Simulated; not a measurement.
AlH3:
```
CELL_PARAMETERS angstrom
      2.21605     1.27944     3.92067
     -2.21605     1.27944     3.92067
      0.00000    -2.55888     3.92067
ATOMIC_POSITIONS crystal
  Al 0.50000 0.50000 0.50000
  Al 0.00000 0.00000 0.00000
  H  0.37746 0.75000 0.12254
  H  0.62254 0.25000 0.87746
  H  0.12254 0.37746 0.75000
  H  0.87746 0.62254 0.25000
  H  0.75000 0.12254 0.37746
  H  0.25000 0.87746 0.62254
```

Relaxed with r²SCAN. Special points in fractions of this cell's reciprocal vectors: Γ (0.000, 0.000, 0.000); T (0.500, 0.500, 0.500); H2 (0.762, 0.238, 0.500); H0 (0.500, -0.238, 0.238); L (0.500, 0.000, 0.000); S0 (0.369, -0.369, 0.000); S2 (0.631, 0.000, 0.369); F (0.500, 0.000, 0.500).

Problem. List the band energies nearest the valence-band maximum at these points for the unnamed program at the r²SCAN level (PAW).

Solution. In eV from the valence-band maximum; about four levels below and three above (degenerate sets whole), none deeper than 8.9 eV; points with the same levels are listed once.

```csv
k,below,above
Γ,-1.83 -1.83 -0.12 -0.12,3.01 6.57 6.67 6.67
T,-1.29 -1.29 -1.29 -1.29,5.60 5.60 9.16 9.16 9.16 9.16
H2,-4.02 -4.02 -0.72 -0.72,6.61 6.61 9.17 9.17
L,-1.76 -1.76 -1.39 -1.39,4.65 4.65 8.36 8.36
S0,-4.26 -2.85 -2.10 -0.15,6.83 7.14 7.45
F,-3.63 -3.24 -3.12 -0.04,6.13 8.20 8.62
```

Space group R-3c. The first step of the workflow began from a Materials Project structure, measured or hypothetical; the Crystallography Open Database files this formula in space group No. 167, but the cells were not matched. Its standing as an ambient phase is unchecked. The r²SCAN relaxation kept the symmetry of its start; phonons on a q-mesh show no instability.

Potentials: the later of the program's two PAW sets.
